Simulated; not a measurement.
## TaTe, first-principles data

TaTe:
```
CELL_PARAMETERS angstrom
      0.00000     2.81116     2.81116
      2.81116     0.00000     2.81116
      2.81116     2.81116     0.00000
ATOMIC_POSITIONS crystal
  Ta 0.00000 0.00000 0.00000
  Te 0.50000 0.50000 0.50000
```

Space group Fm-3m (No. 225), rock salt; conventional cell a = 5.6223 Å, b = 5.6223 Å, c = 5.6223 Å, α = 90.00°, β = 90.00°, γ = 90.00°.

Method: DFT-PBEsol with PAW potentials. Geometry: relaxed at this level of theory. Other levels are named where they apply.

Cell and energy:

Volume per atom: 22.22 Å³
Density: 11.53 g/cm³
Formation energy from the elements (no fitted shifts): 0.76 eV/atom

Electronic structure:

- Electronic character = metallic (no gap)
- Density of states at the Fermi level = 1.7 states/eV per atom (mean over ±0.08 eV)
- Gap with spin–orbit coupling = none (metallic)

Mechanics:

Bulk modulus (Birch–Murnaghan fit): 118 GPa
Pressure derivative B′: 4.5
Elastic constants (relaxed ions, GPa): C11 = 257, C12 = 49.9, C44 = -36.6
Mechanical stability: unstable (C has a negative eigenvalue)

Phonons:

- Highest zone-centre frequency: 117 cm⁻¹
- Zone-centre stability: no imaginary mode at Γ

The start of the workflow was typed in or built on a structure type; neither database checked (COD, Materials Project) lists it. Its standing as an ambient phase is unchecked. The PBEsol relaxation kept the symmetry of its start. The run is not spin-polarised. Its formation energy is positive at this level, so it is unstable against the elements; with C44 negative, it is not a local minimum either, and is held cubic only by symmetry. With an odd number of electrons in the cell and no spin polarisation, the count alone makes it a metal. As this level gives no gap, shear constants depend on the k-mesh and smearing (Fermi–Dirac, 0.1 eV here). As this level gives no gap, phonon frequencies hold no LO–TO term and depend on the k-mesh and smearing (Fermi–Dirac, 0.1 eV here). The references are the lowest solids computed at this level, not always the standard phases. Scalar-relativistic: spin–orbit coupling is off unless named, which matters more the heavier the elements.

Potentials: the earlier of the program's two PAW sets. The files were generated under PBE; for other functionals the program regenerates the frozen cores, and for LDA and PBEsol the local potential too.
